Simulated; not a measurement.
Relaxed candidate structures of SiC:

A. P6₂22 (No. 180), hP6; a = 3.0727 Å, b = 3.0727 Å, c = 7.0394 Å, α = 90.00°, β = 90.00°, γ = 120.00°; Si 3d (0.500, 0.000, 0.500); C 3c (0.500, 0.000, 0.000)

B. P6₃mc (No. 186), hP12, AFLOW prototype AB_hP12_186_a2b_a2b (B6, as in SiC); a = b = 3.0785 Å, c = 15.1067 Å, α = β = 90.00°, γ = 120.00°; Si 2a (0.000, 0.000, 0.500); Si 2b (0.667, 0.333, 0.333); Si 2b (0.333, 0.667, 0.167); C 2a (0.000, 0.000, 0.374); C 2b (0.667, 0.333, 0.208); C 2b (0.333, 0.667, 0.042)

C. Fm-3m (No. 225), cF8, rock salt type; a = b = c = 4.0275 Å, α = β = γ = 90.00°; Si 4b (0.500, 0.500, 0.500); C 4a (0.000, 0.000, 0.000)

D. P-6m2 (No. 187), hP4; a = 3.0704 Å, b = 3.0704 Å, c = 5.3621 Å, α = 90.00°, β = 90.00°, γ = 120.00°; C 2i (0.667, 0.333, 0.347); Si 2h (0.333, 0.667, 0.222)

E. P4/mmm (No. 123), tP2; a = 2.6993 Å, b = 2.6993 Å, c = 3.7133 Å, α = 90.00°, β = 90.00°, γ = 90.00°; Si 1c (0.500, 0.500, 0.000); C 1a (0.000, 0.000, 0.000)

Question: Rank these by energy per atom (lowest first), as r2SCAN (plane waves to 500 eV, PAW, scalar-relativistic) gives it.

Answer: B (reference), D (+404 meV/atom), A (+641 meV/atom), C (+0.82 eV/atom), E (+1.45 eV/atom)

Question: Which candidates are metallic at this level, and what gaps do the others have?

Answer: No gap: C, E. A: 1.18 eV (no spin-orbit coupling); B: 2.39 eV (no spin-orbit coupling); D: 0.91 eV (no spin-orbit coupling).

3 runs with a doubtful electronic state, a coarser numerical grid, an end not at rest or a source that can't be used are left out. 5 generated cells of layers, chains or molecules, poorly bound without dispersion, are left out. Each run could gain symmetry but not lose that of its start, so entries can be saddle points. B is the well-known 6H polytype of SiC, and C has the rock salt type of its high-pressure phase. A, D and E are hypothetical cells. Static energies at zero pressure. The runs use different k-meshes, so differences are rounded accordingly. No spin polarisation in the result. No dispersion correction is included, so spacings between layers, chains or molecules are soft and tend to come out too large. Gaps of cells over 8 atoms come from the SCF mesh and high-symmetry points alone.
